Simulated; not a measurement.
Given:

ZrN (rock salt)

```yaml
crystal:
  lattice:
    - [0.00000, 2.29761, 2.29761]
    - [2.29761, 0.00000, 2.29761]
    - [2.29761, 2.29761, 0.00000]
  atoms:
    - { symbol: N, position: [0.00000, 0.00000, 0.00000] }
    - { symbol: Zr, position: [0.50000, 0.50000, 0.50000] }
```

In this cell atom 1 (N, nearest neighbour Zr at 2.298 Å; its periodic images, 3.2 Å or more away, move with it) is moved by s towards the nearest neighbour, unit vector (-1.000, 0.000, 0.000); all other atoms and the cell stay fixed.

These are PBE (plane waves to 420 eV, PAW, scalar-relativistic) values and carry that method's errors. k mesh 14×14×14 (Γ-centred), Fermi-Dirac smearing 0.05 eV. E stands for the smeared free energy. Left out: 4 of 11 points, with atoms too close for the PAW data. With partly filled bands, energies and forces of such displacements shift with the k mesh and the smearing. The PAW data are the program's earlier set. ZrN is run without spin polarisation. ZrN was relaxed with its symmetry unable to fall. ΔE is measured from the undisplaced structure.

The scan covers s from -0.414 to 0.414 Å in 7 points.

### Question
Is this a single well or a double well?

### Answer
A single well with its minimum at or next to zero displacement.

### Question
Is the energy the same for equal positive and negative displacements?

### Answer
Even: the same for both signs. With its periodic images moving along, the atom's site symmetry in this cell is m-3m.

### Question
What force acts on the atom along the line at s = -0.414 Å?

### Answer
5.13 eV/Å.

### Question
What is the force constant k = d²E/ds² of this move at s = 0?

### Answer
9.89 eV/Å².

### Question
With two atoms in the cell this is the zone-centre optical mode. What wavenumber follows?

### Answer
471 cm⁻¹.

(For displaced atoms, the force is minus the slope of the energy, and its curvature is a force constant, which sets phonon frequencies.)
